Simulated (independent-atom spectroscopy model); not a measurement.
# Electron backscattering and penetration of Lu₁₂In₂Fe₃

Material: Lu₁₂In₂Fe₃, density 9.926 g/cm³ (from a DFT-relaxed cell). Monte Carlo simulation with 6000 electron tracks, free-atom Dirac elastic cross sections and the Joy-Luo stopping power; no straggling, secondaries or channelling.

Beam tilt 60° from the normal.

```tsv
beam (keV)	backscatter coefficient	mean exit energy / beam energy	depth holding 99 % of tracks (nm)	median deposition depth (nm)	radius holding 90 % of exits (nm)
2	0.56	0.75	33	6.9	18
10	0.60	0.82	310	78	170
20	0.61	0.82	930	230	480
```

Run: 0.77 s of CPU time on 1 thread of Intel(R) Xeon(R) Processor @ 2.60GHz (shared host), peak memory 0.87 GiB.
